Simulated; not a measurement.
## A decomposition energy, worked out: InGa3N4

Level of theory: DFT PBE, scalar-relativistic, plane waves, PAW. All cells share a 420 eV cutoff and Γ-centred k meshes spaced at most about 0.3 Å⁻¹ (about 0.25 or finer for metals, 2π included). No spin polarisation.

Formation energies are uncorrected and refer to the elements' standard structures at the same level (N₂ as a molecule).

These are static total energies at zero pressure.

A trial structure of InGa3N4 (reached from: In and Ga ordered on rock salt sites; relaxed: space group Pmmm (No. 47), a = 3.090 Å, b = 4.421 Å, c = 6.221 Å) has a formation energy of 0.170 eV/atom. At its composition the lowest mixture among the elements and 7 reference phases computed alike (others may be missing) consists of these:

```csv
phase,source,ΔE_f (eV/atom)
In (solid),element,-0.002
N2 (gas),element,0.000
GaN (P6_3mc),Materials Project,-0.443
```

The lowest database cell of In (-0.002) lies slightly below the reference, hence the non-zero entry.

Task: Write the balanced decomposition and find its energy per atom, per formula unit and per mole of formula units.

Result: Balancing In, Ga and N gives 2 InGa3N4 → 2 In + N2 + 6 GaN. The left side holds 16 atoms, and the products take 2/16 (In), 2/16 (N2) and 12/16 (GaN) of them. The mixture therefore lies at 2/16 × (-0.002) + 2/16 × (0.000) + 12/16 × (-0.443) = -0.333 eV/atom. The reaction energy is -0.333 − (0.170) = -0.503 eV/atom. Times 8 atoms that is -4.024 eV per InGa3N4, and times 96.485 it is -388 kJ per mole of InGa3N4. Decomposition is downhill, so the trial structure is unstable against this mixture. Entropy of the gas would favour the products further at finite temperature.
